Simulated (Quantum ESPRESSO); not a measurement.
```
CELL_PARAMETERS angstrom
      4.30904     0.00000     0.00000
     -2.15452     3.73174     0.00000
      0.00000     0.00000     7.09208
ATOMIC_POSITIONS crystal
  Ga 0.66667 0.33333 0.50038
  Ga 0.33333 0.66667 0.00038
  Sb 0.66667 0.33333 0.87452
  Sb 0.33333 0.66667 0.37452
```

Cell and atoms were relaxed with PBEsol from Materials Project entry mp-1018059, within its symmetry.

What does PBE (stringent potentials; Quantum ESPRESSO, PseudoDojo norm-conserving, 114 Ry, without SOC) give for the electronic structure near the Fermi level?

The PBE gap is direct, 0.07 eV at Γ. Spin-orbit coupling is left out, which matters for elements this heavy: edges can move by tenths of an eV. So small a PBE gap in heavy elements may be inverted, where one-shot corrections to single bands mislead.

This is not the ordinary phase of the substance; no match was found in the copy of COD used, and its stability was not checked.
